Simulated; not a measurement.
Phonons of AcP, relaxed from a wurtzite start to space group P6_3/mmc (read at 0.02 Å)

The computed numbers are results of PBEsol, scalar-relativistic (no spin polarisation) in a plane-wave PAW code at 600 eV, Gaussian smearing of 0.05 eV. The datasets are the program's generated set soft_2.

```yaml
crystal:
  lattice:
    - [5.20787, 0.00000, 0.00000]
    - [-2.60394, 4.51015, 0.00000]
    - [0.00000, 0.00000, 6.19584]
  atoms:
    - { symbol: Ac, position: [0.66667, 0.33333, 0.06260] }
    - { symbol: Ac, position: [0.33333, 0.66667, 0.56260] }
    - { symbol: P, position: [0.66667, 0.33333, 0.56260] }
    - { symbol: P, position: [0.33333, 0.66667, 0.06260] }
```

The cell came from substitution into a structure type; whether the compound takes it is for experiment to say.

Force constants come from finite displacements in a 2×2×1 supercell (the unit cell's 8×8×6 k-mesh, folded to it); the long-range dipole term is not included. Masses typed (u): Ac 227.0. Points in reciprocal vectors of this cell: Γ = (0.000, 0.000, 0.000), M = (0.500, 0.000, 0.000), K = (0.333, 0.333, 0.000), A = (0.000, 0.000, 0.500), L = (0.500, 0.000, 0.500), H = (0.333, 0.333, 0.500).

The supercell isn't repeated along every axis, so wave vectors with a part along such an axis can't be had from it and are left out, and thermodynamic sums miss that dispersion.

Frequencies at the named points (cm⁻¹, imaginary ones negative):
```
point                                    ω (cm⁻¹)
    Γ      0 0 0 65 65 94 133 191 214 214 214 214
    M  15 55 76 77 92 104 187 191 193 207 241 247
    K   46 67 67 94 94 96 192 192 220 220 226 228
```

Question: Is the structure dynamically stable along this path, and where does the spectrum end?

Answer: Yes: no branch is imaginary beyond numerical noise. The highest frequency is 247 cm⁻¹, at M. Points that don't fit the supercell are interpolated. The crystal has a gap, so without the dipole term Γ lacks its LO–TO splitting and the top of the spectrum may be off. The lowest branch at M is only 15 cm⁻¹, so the structure is close to an instability there.

Question: What does the harmonic approximation give for the vibrational free energy, entropy and heat capacity?

Answer: Zero-point energy 25.8 meV/atom.
```
T (K)  F_vib (meV/atom)  S (J/K per mole of atoms)  C_V (J/K per mole of atoms)
  100              18.5                       16.4                         17.7
  200              -6.4                       30.5                         22.6
  300             -43.2                       40.0                         23.8
  400             -88.4                       46.9                         24.3
  500            -140.0                       52.4                         24.5
  600            -196.6                       56.8                         24.7
  700            -257.6                       60.7                         24.7
  800            -322.2                       64.0                         24.8
  900            -390.0                       66.9                         24.8
 1000            -460.7                       69.5                         24.8
```

The highest mode, 247 cm⁻¹, is worth 360 K. At 300 K the heat capacity has reached 96 % of the classical limit 3R = 24.9 J/K per mole of atoms: a mode at k_BT already holds 92 % of its classical share, and one at 1.5 k_BT 83 %.

These numbers lack spin–orbit coupling.

The PBEsol phonon run behind this took 11 min of wall time on 4 threads (processor not recorded). Launch command: `dft run input.yaml --threads 4 --pin off --max-ram 8192MiB --backend cpu --events-out ev --progress --plain --runs-dir out`. The program was a development build.
